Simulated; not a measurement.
KScS₂O₈ in space group C2/m (No. 12; Pearson symbol mS24) at seven volumes, r²SCAN in a plane-wave PAW code, shape and atoms relaxed at each. One row is withheld.

| V (Å³/atom) | P (GPa) | gap on the k-mesh (eV) |
|---|---|---|
| 13.468 | 3.04 | 5.02 |
| 13.912 | 1.88 | 5.02 |
| 14.356 | 0.86 | 5.00 |
| 14.800 | 0.01 | 4.99 |
| 15.244 | -0.72 | 4.97 |
| 15.688 | ? | ? |
| 16.132 | -1.75 | 4.89 |

Fit the shown pressures and predict the withheld one.

P = (3/2)B₀(x^(7/2) − x^(5/2))[1 + (3/4)(B′ − 4)(x − 1)] with x = (V₀/V)^(2/3). Least squares on the six rows gives V₀ = 14.807 Å³/atom, B₀ = 25.5 GPa, B′ = 4.97. At V = 15.688, x = 0.9622 and P = -1.28 GPa. The run itself gave -1.29 GPa.

Do the same for the gap.

A parabola in y = ln(V/V₀) gives E_g = 4.99 + (-0.7)y + (-5)y² eV; at y = 0.0578 that is 4.93 eV. The run gave 4.93 eV.

The first step of the workflow began from a Materials Project structure, measured or hypothetical; the Crystallography Open Database copy checked does not list it. Whether it is the stable phase at ambient conditions was not checked. Symmetry was held in the r²SCAN relaxation; its stability against distortions is not shown here. No spin polarisation was allowed.

Potentials: the later of the program's two PAW sets.
